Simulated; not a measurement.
CaIr₂ and its competing phases

Theory: DFT PBE, scalar-relativistic, plane waves, PAW. Settings: cutoff 420 eV, Γ-centred meshes spaced at most about 0.3 Å⁻¹, and about 0.25 Å⁻¹ or finer for metals (2π included), Gaussian smearing. No spin polarisation.

Energies over the elements count from the elements' standard structures at the same level, with no fitted energy shifts.

These are static total energies at zero pressure. These runs have no spin–orbit coupling, which can matter for Ir.

The competitors are the elements and 2 reference phases of this chemical system (from databases or known types: Ca5Ir, CaIr2), relaxed at the same level; other known phases may be missing.

The candidate was reached from: random cell.

```
Ca Ir
1.0
     2.75861    0.00000    0.00000
     0.00000    2.75861    0.00000
     0.00000    0.00000    7.14515
Ca Ir
1 2
Direct
  0.50000 0.50000 0.00000
  0.00000 0.00000 0.32546
  0.00000 0.00000 0.67454
```

Task: Is it stable, and against what?

Result: Not the lowest form: another structure of the same formula lies lower. Its formation energy is 0.534 eV/atom. The lowest competing phase at this composition is this:

| phase | space group | source | share of atoms | ΔE_f (eV/atom) |
| --- | --- | --- | --- | --- |
| CaIr2 | Fd-3m (No. 227) | Materials Project | 1.0000 | -0.448 |

The candidate lies 0.98 eV/atom above this phase. The candidate matches no cell in the subsets of the Crystallography Open Database and the Materials Project at hand. A phase this far over the hull is unlikely to be made.
